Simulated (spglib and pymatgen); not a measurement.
Space group I4/mmm (No. 139); a = b = 3.8110 Å, c = 6.2901 Å, α = β = γ = 90.00°

```csv
atom,site,symmetry,x,y,z
Sr,2a,4/mmm,0.0000,0.0000,0.0000
N,4e,4mm,0.0000,0.0000,0.4007
```

**Question.** Describe the stacking of atomic layers parallel to (001) and the surface mesh of an ideal cut.

**Answer.** Surface mesh 3.811 Å × 3.811 Å, angle 90.0°, area 14.52 Å². The stacking repeats (up to a lateral shift) every 3.145 Å. Layers (atoms within 0.1 Å grouped), per mesh:

```csv
layer,height (Å),atoms,gap to next (Å)
1,0.00,N,0.62
2,0.62,Sr,0.62
3,1.25,N,1.90
```

The structure is the DFT-relaxed one (GGA, GGA+U or r2SCAN) of Materials Project entry mp-10564. Worked out with spglib and pymatgen to 0.01 Å.
